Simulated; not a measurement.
The start is a generated trial cell of AlFe in the AFLOW prototype AB_tP4_129_c_c (B11, as in TiCu). The cell and all atomic positions are relaxed at zero pressure with PBEsol (plane waves to 420 eV, PAW, scalar-relativistic). The first steps use a coarse 11×11×6 k-mesh.

Starting cell:
```
AlFe
1.0
    2.89202     0.00000     0.00000
    0.00000     2.89202     0.00000
    0.00000     0.00000     5.50945
Al Fe
2 2
Direct
  0.50000   0.00000   0.65000
  0.00000   0.50000   0.35000
  0.50000   0.00000   0.10000
  0.00000   0.50000   0.90000
```
Spin-polarised start, with parallel moments on Fe.

Question: How large is the pressure on the unrelaxed cell, and of which sign?

Answer: +17.9 GPa (positive: the cell is compressed).

Question: What is the largest force in the starting geometry, and on which atom (counted from 1)?

Answer: 2.39 eV/Å, on Fe3, Fe4 (atoms numbered as listed).

Question: How much energy is released per atom?

Answer: 0.10 eV/atom.

Question: How does the volume change?

Answer: +7.6 %, from 11.52 to 12.40 Å³/atom.

Question: How do the shortest distances between atoms change?

Answer: The closest pairs of elements (up to four, under 3.6 Å), start → end: Fe–Fe 2.32 → 2.47 Å; Al–Fe 2.47 → 2.46 Å; Al–Al 2.63 → 2.74 Å.

Question: Is the relaxed structure metallic? Give its gap.

Answer: Zero (metallic).

Question: What magnetic moments remain?

Answer: Net 0.84 μB/atom, ferromagnetic.

Question: Write out the relaxed structure.

Answer: 
```cif
data_Al2Fe2
_chemical_formula_sum 'Al2 Fe2'
_space_group_name_H-M_alt 'P4/nmm :1'
_space_group_IT_number 129
_space_group_name_Hall 'P 4ab 2ab -1ab'
_cell_length_a 2.95588
_cell_length_b 2.95588
_cell_length_c 5.67529
_cell_angle_alpha 90.000
_cell_angle_beta 90.000
_cell_angle_gamma 90.000
loop_
_space_group_symop_operation_xyz
  'x, y, z'
  '-y+1/2, x+1/2, z'
  '-x, -y, z'
  'y+1/2, -x+1/2, z'
  'x+1/2, -y+1/2, -z'
  '-y, -x, -z'
  '-x+1/2, y+1/2, -z'
  'y, x, -z'
  '-x+1/2, -y+1/2, -z'
  'y, -x, -z'
  'x+1/2, y+1/2, -z'
  '-y, x, -z'
  '-x, y, z'
  'y+1/2, x+1/2, z'
  'x, -y, z'
  '-y+1/2, -x+1/2, z'
loop_
_atom_site_label
_atom_site_type_symbol
_atom_site_symmetry_multiplicity
_atom_site_Wyckoff_symbol
_atom_site_fract_x
_atom_site_fract_y
_atom_site_fract_z
_atom_site_occupancy
Al1 Al 2 c 0.00000 0.50000 0.34369 1
Fe1 Fe 2 c 0.50000 0.00000 0.11613 1
```

The space group stays P4/nmm (No. 129) (the run could not lower it); the end is AFLOW prototype AB_tP4_129_c_c (B11, as in TiCu), with 4 atoms in the primitive magnetic cell. Final values are on a 16×16×8 k-mesh of the relaxed cell. Spin state reached: ferromagnetic (net 0.84 μB/atom), from parallel starting moments; other spin orders were not run from this start.

The run could not lose the symmetry of its start; a randomly shaken copy of 8 atoms returns to this structure.

The relaxed structure here is a generated cell of AlFe: the first start was made by placing the elements on the sites of a structure type, and the end was not matched to a known phase here, so it may be hypothetical. Known forms of AlFe include space group No. 221.
